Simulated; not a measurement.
Level of theory: DFT PBE, scalar-relativistic, plane waves, PAW. Settings: cutoff 420 eV, Γ-centred meshes spaced at most about 0.3 Å⁻¹, and about 0.25 Å⁻¹ or finer for metals (2π included), Gaussian smearing. No spin polarisation.

These are static total energies at zero pressure.

Two relaxed structures of TaSeF:

1.

```
Ta Se F
1.0
     3.66980    0.00000    0.00000
     0.00000    3.66980    0.00000
     0.00000    0.00000    4.14531
Ta Se F
1 1 1
Direct
  0.00000 0.00000 0.50000
  0.50000 0.50000 0.50000
  0.00000 0.00000 0.00000
```

2.

```
Ta Se F
1.0
    -1.58987    2.03939    3.79775
     1.58987   -2.03939    3.79775
     1.58987    2.03939   -3.79775
Ta Se F
1 1 1
Direct
  0.09212 0.59212 0.50000
  0.47471 0.97471 0.50000
  0.83159 0.33159 0.50000
```

Question: Which is lower in energy, and by how much?

Answer: Cell 1 is lower, by 0.34 eV/atom. Cell 1 has space group P4/mmm (No. 123), 18.6 Å³/atom and no gap on its mesh; cell 2 has space group Imm2 (No. 44), 16.4 Å³/atom and no gap. Counting F or Se atoms around Ta (for each partner element, those within 1.25 times its shortest distance or 1.15 times the sum of covalent radii, where it is the nearest in units of that sum or under 1.3), cell 1 and cell 2 both have Ta 6. The lower one is the more open, so pressure narrows the difference. Both come from invented guesses.

These runs have no spin–orbit coupling, which can matter for Ta. Cells relaxed within their symmetry can be saddle points.
